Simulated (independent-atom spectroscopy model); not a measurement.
## MnGe: X-ray fluorescence

Material: MnGe, density 8.03 g/cm³ (from a DFT-relaxed cell). Calculated with the Sherman equation for a thick sample under monochromatic light: primary fluorescence only, ideal detector. Only a fixed set of main lines is modelled (Kα, Kβ; from Sc Lℓ, Lη, Lα, Lβ1-4,6,15, Lγ1-3; from Gd Mα and Mβ, which are rough), and Siegbahn partners within 80 eV are merged at their weighted mean. Lines under 1 keV or 0.3 % are left out.

Conditions: 8.048 keV photons, incidence 30°, take-off 60° from the surface.

```csv
energy (keV),assignment,relative intensity,depth (μm)
5.895,"Mn Kα1,2",100.0,2.8
6.490,"Mn Kβ1,3",14.4,3.0
```

The depth is the 1/e sampling depth of each line in this geometry.

No peak is listed for Ge: its lines are not excited, lie outside the range or fall under the cut.
